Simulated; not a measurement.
An unnamed-code run. Input:

Unnamed-code input:
```yaml
crystal:
  lattice:
    - [4.2255441158, 0.0, 0.0]
    - [-2.1127720579, 3.6594285491, 0.0]
    - [0.0, 0.0, 7.0418858562]
  atoms:
    - { symbol: La, position: [0.0, 0.0, 0.0] }
    - { symbol: Al, position: [0.3333333333, 0.6666666667, 0.6343196354] }
    - { symbol: Al, position: [0.6666666667, 0.3333333333, 0.3656803646] }
    - { symbol: Si, position: [0.3333333333, 0.6666666667, 0.2747496931] }
    - { symbol: Si, position: [0.6666666667, 0.3333333333, 0.7252503069] }
kpoints:
  mp_grid: { grid: [11, 11, 6] }
hamiltonian:
  xc: r2scan
  pseudopotentials: { paw: { folder: ./paw }, kind: paw }
scf:
  occupations: { method: gaussian, width: 0.05 }
relax:
  f_tol: 0.01
  max_steps: 60
  cell: { stress_tol: 0.008 }
output: { eigenvalues: true }
```

Output (shortened):

```
Relaxation: its limit of steps is 60 (relax.max_steps)
Pseudopotentials: kind: paw
Pseudopotential: La, paw, valence charge 11
Pseudopotential: Al, paw, valence charge 3
Pseudopotential: Si, paw, valence charge 4
Functional definition: r2SCAN
Crystal: 5 atoms, lattice volume = 108.889 Å³
Basis set: ecut = 500 eV, 2779 PW (Γ), exchange–correlation on 128×128×216 points (64 copies of the dense FFT grid, shifted against one another)
Bands: 18, of which v1, the nominal top of the filled ones, is band 13 counted from 1 (12 counted from 0)
Symmetry: 12 space group operations
Space group: P-3m1 (ITA 164), of the structure as read, at distance tolerance 4.8e-5 Å
k-points: 84 of 726
PAW frozen core: La, regenerated for the run's functional
PAW frozen core: Al, regenerated for the run's functional
PAW frozen core: Si, regenerated for the run's functional
Initial density: superposition of atomic densities (chi_scale 0.1, normalization cell, long waves kept (reshape's long-wave potential 0.05 eV rms))
Initial wavefunctions: pseudopotential atomic-orbital guess
Eigensolver: davidson
Functional: x = r2scan, c = r2scan; τ floored in thin density (d = 2e-4 eV/Å³)
all-band conjugate gradients solve this SCF's bands
SCF 1 converged in 8 iterations: F = -8626.132481 eV  dr2 = 5.58e-8
relax step   1: F+E_penalty+E_count = -8626.13248140 eV  Δ(F+E_penalty+E_count) = +0.000e0 eV  max|allowed force component| = 4.216e-3 eV/Å  Δτ_max = 0.0000 Å  P = +0.010 GPa  Ω = 108.889 Å³  (8 SCF iters, dr2 threshold 1.00e-7 eV, accepted)
density extrapolation: transplant  |δρ|_rms = 2.817e-2 e/Å³  SAD shift = 1.212e-4 e/Å³
Crystal: 5 atoms, lattice volume = 108.924 Å³
Initial density: handed on by an earlier stage of this run
Initial wavefunctions: those handed on with the density
SCF 2 converged in 5 iterations: F = -8626.132481 eV  dr2 = 6.68e-10
relax step   2: F+E_penalty+E_count = -8626.13248051 eV  Δ(F+E_penalty+E_count) = +8.960e-7 eV  max|allowed force component| = 1.692e-3 eV/Å  Δτ_max = 0.0007 Å  P = -0.009 GPa  Ω = 108.924 Å³  energy of the carried Pulay correction = -3.078e-6 eV  (5 SCF …
density extrapolation: transplant  |δρ|_rms = 2.816e-2 e/Å³  SAD shift = 5.247e-5 e/Å³
Crystal: 5 atoms, lattice volume = 108.910 Å³
SCF 3 converged in 5 iterations: F = -8626.132483 eV  dr2 = 8.60e-11
relax step   3: F+E_penalty+E_count = -8626.13248308 eV  Δ(F+E_penalty+E_count) = -2.579e-6 eV  max|allowed force component| = 2.866e-4 eV/Å  Δτ_max = 0.0002 Å  P = +0.000 GPa  Ω = 108.910 Å³  energy of the carried Pulay correction = -1.770e-6 eV  (5 SCF …
Crystal: 5 atoms, lattice volume = 108.910 Å³
Initial wavefunctions: pseudopotential atomic-orbital guess (no wavefunctions were taken with the density)
SCF 4 converged in 6 iterations: F = -8626.132486 eV  dr2 = 1.20e-12
relax step   4: F+E_penalty+E_count = -8626.13248552 eV  Δ(F+E_penalty+E_count) = -2.438e-6 eV  max|allowed force component| = 2.876e-4 eV/Å  Δτ_max = 0.0000 Å  P = +0.000 GPa  Ω = 108.910 Å³  stress off target by 2.37e-3 GPa  SCF on the basis re-selected at …
SCF converged after 6 iterations
Stability not checked: this state was not tested for a lower state beside it, because too few of the mixer's solves of this state at the end of the SCF gave a …
Free energy (F): -8626.132486 eV
Harris-Foulkes:  -8626.132486 eV  (|F-HF|=0.00e0)
Internal energy: -8626.130376 eV  (E = F + TS)
E sigma→0 (E₀):  -8626.131431 eV
Entropy (-TS):   -0.002110 eV (-0.422 meV/atom)
Fermi energy:    8.752388 eV
--- Per-component energies (eV) ---
  E_band       = -33.539421
  E_kinetic    = 312.073217
  E_local      = -452.261821  (includes V_loc(G=0)·N_el)
  E_nonlocal   = 149.539101
  E_hartree    = 173.177879
  E_xc         = -310.235531
  E_vxc        = -320.819512  (∫ρ·V_xc dr)
  E_paw        = -7425.115416  (= ΣΔE_a)
  E_vpaw       = -82.392001  (= ΣTr[D̂ρ^β])
  E_aug_tail   = 0.000030  (compensation charges beyond the density's cutoff)
  E_vtau       = 13.965815  (kinetic-family band-sum trace: ∫τ·v_τ [+ j·A + Jᵃ·Aᵃ] dr)
  E_ewald      = -1073.102975
  E_core_change = -0.204859  (= ΣΔE_core)
  E_smearing   = -0.002110  (= −TS)
  E_closure    = 0.000000  (closes the sum)
  Σ components = -8626.132486   (vs F -8626.132486, Δ=0.00e0)
--- Forces (eV/Å), atoms counted from 1 ---
  atom   1  La     0.00000000     0.00000000     0.00000000
  atom   2  Al     0.00000000     0.00000000    -0.00028756
  atom   3  Al     0.00000000     0.00000000     0.00028756
  atom   4  Si     0.00000000     0.00000000     0.00000694
  atom   5  Si     0.00000000     0.00000000    -0.00000694
  max |Σ_I F_I| component: 1.39e-17 eV/Å
--- Stress (GPa, compression-positive) ---
        0.001260       0.000000       0.000000
        0.000000       0.001260       0.000000
        0.000000       0.000000      -0.002372
  P = ⅓ Tr σ = 0.0000 GPa (0.000 kbar)
  The stress holds the Pulay correction. Without it, at fixed plane waves, as pw.x and ABINIT print it: P = -0.0144 GPa
  The stress includes an estimate of the error left by incomplete SCF convergence (largest component  0.0000 GPa …
--- Band table (eV; the first three rows and the last of 84) ---
  k-point 0: bands = ["-25.3269", "-8.8432", "-8.4673", "-8.4673", "-2.6144", "0.1154", "3.3754", "6.3328", "6.3328", "8.0814", "8.0814", "8.1250", "8.6597", "8.9500", "9.6126", "9.6126", "10.2965", "10.2965"]
  k-point 1: bands = ["-25.3269", "-8.8460", "-8.4673", "-8.4673", "-2.5326", "-0.1105", "3.7013", "6.3982", "6.3982", "7.6900", "7.8417", "7.8417", "8.3917", "9.3611", "9.6016", "9.6016", "10.2734", "10.2734"]
  k-point 2: bands = ["-25.3269", "-8.8517", "-8.4672", "-8.4672", "-2.3325", "-0.5461", "4.4535", "6.5863", "6.5863", "6.7300", "7.4019", "7.4019", "8.4312", "9.4385", "9.4385", "9.4883", "10.5466", "10.5466"]
  k-point 83: bands = ["-25.2860", "-8.8499", "-8.7529", "-8.6792", "-0.3725", "0.0919", "2.9079", "3.1317", "4.2870", "5.4036", "5.8500", "6.3294", "9.1547", "9.5581", "10.5376", "10.6086", "10.8585", "10.8813"]
  band table: 18 of 18 bands, residual norms ≤ 1.0e-3 eV
--- Relaxed structure (3 steps of the walk, 3 accepted, 1 SCFs on fresh bases) ---
  F+E_penalty+E_count = -8626.13248552 eV   max|allowed force component| = 2.876e-4 eV/Å   (the final SCF, on the basis selected at the relaxed cell)
to start a new deck from the relaxed geometry:
  cell:  # Å, volume = 108.9098 Å³
    - [4.226061843081902, 0.0, 0.0]
    - [-2.113030921540951, 3.659876914073012, 0.0]
    - [0.0, 0.0, 7.041492520870904]
  atoms:
    - { symbol: La, position: [0.0, 0.0, 7.24454326306137e-71] }
    - { symbol: Al, position: [0.3333333333333333, 0.6666666666666666, 0.6343347905664211] }
    - { symbol: Al, position: [0.6666666666666666, 0.3333333333333333, 0.36566520943357894] }
    - { symbol: Si, position: [0.3333333333333333, 0.6666666666666666, 0.27481221754026103] }
    - { symbol: Si, position: [0.6666666666666666, 0.3333333333333333, 0.725187782459739] }
```

Cost: around 2.6 core-minutes (rough) on shared cores.

The first step of the workflow began from a Materials Project structure, measured or hypothetical; the Crystallography Open Database copy checked does not list it. Its standing as an ambient phase is unchecked. The r²SCAN relaxation kept the symmetry of its start; whether a distortion lowers the energy is not shown. Spin–orbit coupling is left out wherever it is not named.

Potentials: the earlier of the program's two PAW sets. The files were generated under PBE; for other functionals the program regenerates the frozen cores, and for LDA and PBEsol the local potential too.

The unnamed code is a plane-wave DFT program.
